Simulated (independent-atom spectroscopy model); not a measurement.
X-ray reflectivity of Si₃N₄ / InP

Calculated: specular X-ray reflectivity by Parratt recursion with Névot-Croce roughness and Henke factors; no beam divergence or background; θ is the grazing angle of incidence, not 2θ. Photon energy 8047.8 eV; layers from the top.

```
layer  density (g/cm³)  thickness (nm)  roughness of its top (nm)
Si₃N₄             2.73            3.77                       0.68
  InP             4.81       substrate                       0.26
```

(θ (°), log₁₀ R): (0.100, -0.01), (0.150, -0.02), (0.200, -0.04), (0.250, -0.08), (0.300, -0.35), (0.350, -1.14), (0.400, -1.67), (0.450, -2.12), (0.500, -2.57), (0.550, -3.04), (0.600, -3.57), (0.650, -4.11), (0.700, -4.21), (0.750, -3.99), (0.800, -3.83), (0.850, -3.73), (0.900, -3.69), (0.950, -3.68), (1.000, -3.70), (1.050, -3.73), (1.100, -3.79), (1.150, -3.86), (1.200, -3.95), (1.250, -4.05), (1.300, -4.16), (1.350, -4.29), (1.400, -4.43), (1.450, -4.59), (1.500, -4.77), (1.550, -4.97), (1.600, -5.19), (1.650, -5.43), (1.700, -5.68), (1.750, -5.88), (1.800, -5.97), (1.850, -5.94), (1.900, -5.86), (1.950, -5.79), (2.000, -5.73), (2.050, -5.70)

The reflectivity stays below one half from 0.3° on. Away from its ends the grid shows 2 minima deeper than 0.02 in log₁₀ R, and log₁₀ R is -5.7 at 2.05°.
